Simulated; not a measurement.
Here is the system:

Fe3Ge2:
```cif
data_Fe6Ge4
_chemical_formula_sum 'Fe6 Ge4'
_space_group_name_H-M_alt 'P 1'
_space_group_IT_number 1
_cell_length_a 3.94764
_cell_length_b 3.94764
_cell_length_c 9.59590
_cell_angle_alpha 90.000
_cell_angle_beta 90.000
_cell_angle_gamma 120.000
loop_
_space_group_symop_operation_xyz
  'x, y, z'
loop_
_atom_site_label
_atom_site_type_symbol
_atom_site_fract_x
_atom_site_fract_y
_atom_site_fract_z
_atom_site_occupancy
Fe1 Fe 0.66667 0.33333 0.91880 1
Fe2 Fe 0.33333 0.66667 0.08120 1
Fe3 Fe 0.00000 0.00000 0.00000 1
Ge1 Ge 0.66667 0.33333 0.16803 1
Ge2 Ge 0.33333 0.66667 0.83197 1
Fe4 Fe 0.66667 0.33333 0.41880 1
Fe5 Fe 0.33333 0.66667 0.58120 1
Fe6 Fe 0.00000 0.00000 0.50000 1
Ge3 Ge 0.66667 0.33333 0.66803 1
Ge4 Ge 0.33333 0.66667 0.33197 1
```
The run is spin-polarised.

This is the PBEsol-relaxed structure.

Question: All from PBEsol (plane waves, PAW), unless another level is named. Estimate the magnetic order.

Answer: antiferromagnetic.

Space group P-3m1. The first step of the workflow began from a Materials Project structure, measured or hypothetical; the Crystallography Open Database copy checked does not list it. Its standing as an ambient phase is unchecked. Symmetry was held in the PBEsol relaxation, as lowered by the spin order; its stability against distortions is not shown here. Spin order of the final state: antiferromagnetic, chosen from 5 collinear starts compared on coarse meshes (ties went to the first, and starts can fall back to one state), not a proven ground state.

Potentials: the later of the program's two PAW sets.
